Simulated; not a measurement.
MgSiN2:
```
CELL_PARAMETERS angstrom
      5.27600     0.00000     0.00000
      0.00000     6.47172     0.00000
      0.00000     0.00000     4.99385
ATOMIC_POSITIONS crystal
  N  0.04833 0.09561 0.34697
  N  0.95167 0.90439 0.84697
  N  0.45167 0.59561 0.84697
  N  0.54833 0.40439 0.34697
  N  0.10886 0.65546 0.40985
  N  0.89114 0.34454 0.90985
  N  0.39114 0.15546 0.90985
  N  0.60886 0.84454 0.40985
  Si 0.07021 0.12549 0.99946
  Si 0.92979 0.87451 0.49946
  Si 0.42979 0.62549 0.49946
  Si 0.57021 0.37451 0.99946
  Mg 0.08405 0.62275 0.98772
  Mg 0.91595 0.37725 0.48772
  Mg 0.41595 0.12275 0.48772
  Mg 0.58405 0.87725 0.98772
```

This is the PBEsol-relaxed structure. Cartesian axes are those of the cell as given.

All from the unnamed program at the PBEsol level (PAW), unless another level is named. Give the piezoelectric stress constants (proper, relaxed ions, C/m²).

e15 = -0.46, e24 = -0.33, e31 = -0.57, e32 = -0.80, e33 = 1.47.

Predict the Poisson's ratio.

0.26.

What about the highest zone-centre frequency (without LO–TO term)?

946 cm^-1.

Space group Pna2_1. The cell was relaxed with PBEsol under the symmetry of its start; of distortions, only those at the zone centre were tested.

Potentials: the later of the program's two PAW sets.
